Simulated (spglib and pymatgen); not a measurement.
**WO3: a form to analyse**

The cell below is in an arbitrary setting: basis, origin, orientation and order of atoms are not standard.

```cif
data_O9W3
_chemical_formula_sum 'O9 W3'
_space_group_name_H-M_alt 'P 1'
_space_group_IT_number 1
_cell_length_a 8.32419
_cell_length_b 7.40294
_cell_length_c 8.32419
_cell_angle_alpha 116.402
_cell_angle_beta 52.804
_cell_angle_gamma 152.789
loop_
_space_group_symop_operation_xyz
  'x, y, z'
loop_
_atom_site_label
_atom_site_type_symbol
_atom_site_fract_x
_atom_site_fract_y
_atom_site_fract_z
_atom_site_occupancy
O1 O 0.96570 0.40686 0.39367 1
O2 O 0.75147 0.12109 0.10790 1
O3 O 0.53724 0.83532 0.82213 1
O4 O 0.17993 0.83532 0.17944 1
O5 O 0.75147 0.62109 0.10790 1
O6 O 0.96570 0.04955 0.39367 1
O7 O 0.53724 0.19263 0.82213 1
O8 O 0.25147 0.62109 0.60790 1
O9 O 0.32301 0.40686 0.03636 1
W1 W 0.25147 0.12109 0.10790 1
W2 W 0.75147 0.12109 0.60790 1
W3 W 0.25147 0.62109 0.10790 1
```

Find the space group, the conventional cell and the occupied Wyckoff positions.

Hexagonal, point group 6/mmm, Pearson symbol hP12; the primitive cell holds 12 atoms. Sites, in one of the equivalent choices of origin:

Space group P6/mmm (No. 191); a = b = 7.4029 Å, c = 3.8064 Å, α = β = 90.00°, γ = 120.00°

```tsv
atom	site	symmetry	x	y	z
W	3f	mmm	0.0000	0.5000	0.0000
O	6l	mm2	0.2142	0.4285	0.0000
O	3g	mmm	0.5000	0.5000	0.5000
```

Coordinates from mp-545665 of the Materials Project (computed, not measured). Worked out with spglib and pymatgen to 0.01 Å.
